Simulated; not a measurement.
ZrRu:
```yaml
crystal:
  lattice:
    - [0.00000, 2.64356, 2.64356]
    - [2.64356, 0.00000, 2.64356]
    - [2.64356, 2.64356, 0.00000]
  atoms:
    - { symbol: Ru, position: [0.00000, 0.00000, 0.00000] }
    - { symbol: Zr, position: [0.50000, 0.50000, 0.50000] }
```

Relaxed with PBEsol. Special points in fractions of this cell's reciprocal vectors: Γ (0.000, 0.000, 0.000); X (0.500, 0.000, 0.500); U (0.625, 0.250, 0.625); K (0.375, 0.375, 0.750); L (0.500, 0.500, 0.500); W (0.500, 0.250, 0.750).

Task: List the band energies nearest the Fermi level at these points for DFT-PBEsol with spin–orbit coupling with PAW potentials.

Result: In eV from the Fermi level; about four levels below and three above (degenerate sets whole), none deeper than 8.9 eV; points with the same levels are listed once.

| k | below | above |
|---|---|---|
| Γ | -3.09 -3.09 -3.09 -3.09 -2.99 -2.99 | 4.52 4.52 4.52 4.52 |
| X | -0.22 -0.22 -0.09 -0.09 | 0.68 0.68 3.74 3.74 |
| U | -1.64 -1.64 -0.52 -0.52 | 1.63 1.63 2.73 2.73 |
| L | -0.50 -0.50 -0.33 -0.33 | 0.52 0.52 0.56 0.56 |
| W | -0.35 -0.35 -0.14 -0.14 | 1.26 1.26 2.54 2.54 |

Space group Fm-3m (rock salt). The start of the workflow was typed in or built on a structure type; neither database checked (COD, Materials Project) lists it. COD files the formula under space group No. 221, so this cell is another polymorph or a model. Its standing as an ambient phase is unchecked. The cell was relaxed with PBEsol under the symmetry of its start. At this level the phase is mechanically unstable. No spin polarisation was allowed.

Potentials: the earlier of the program's two PAW sets. The files were generated under PBE; for other functionals the program regenerates the frozen cores, and for LDA and PBEsol the local potential too.
